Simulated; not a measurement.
Cu3Au (Cu3Au type)

```yaml
crystal:
  lattice:
    - [3.78050, 0.00000, 0.00000]
    - [0.00000, 3.78050, 0.00000]
    - [0.00000, 0.00000, 3.78050]
  atoms:
    - { symbol: Cu, position: [0.00000, 0.50000, 0.50000] }
    - { symbol: Cu, position: [0.50000, 0.50000, 0.00000] }
    - { symbol: Cu, position: [0.50000, 0.00000, 0.50000] }
    - { symbol: Au, position: [0.00000, 0.00000, 0.00000] }
```

Scan: atom 1 (Cu, nearest neighbour Cu at 2.673 Å; its periodic images, 3.8 Å or more away, move with it) is displaced towards the nearest neighbour, direction (-0.707, -0.707, 0.000) in Cartesian axes, by s. The other atoms stay.

The numbers are results of PBE (plane waves to 420 eV, PAW, scalar-relativistic), not measurements. k mesh 10×10×10 (Γ-centred), Fermi-Dirac smearing 0.05 eV. Energies are smeared free energies. With partly filled bands, energies and forces of such displacements shift with the k mesh and the smearing. Cu3Au is run without spin polarisation. Cu3Au was relaxed with its symmetry unable to fall. Spin-orbit coupling is left out, though Au is heavy. ΔE is measured from the undisplaced structure. The last digit holds for this mesh only.

```
s (Å)   ΔE (meV/cell)
------  -------------
-0.270          189.2
-0.216          119.0
-0.162           66.1
-0.108           29.1
-0.054            7.2
0.000             0.0
0.054             7.2
0.108            29.1
0.162            66.1
0.216           119.0
0.270           189.2
```

### Question
What force constant k = d²E/ds² at s = 0 does the table give?

### Answer
5.0 eV/Å². It is the second difference of the nearest points, corrected with the next pair.

### Question
With k = 4.95 eV/Å² from the forces, is the well harmonic out to s = 0.270 Å?

### Answer
½ks² = 180 meV/cell against the computed 189 meV/cell, so the well is close to harmonic there.

(For displaced atoms, the force is minus the slope of the energy, and its curvature is a force constant, which sets phonon frequencies.)
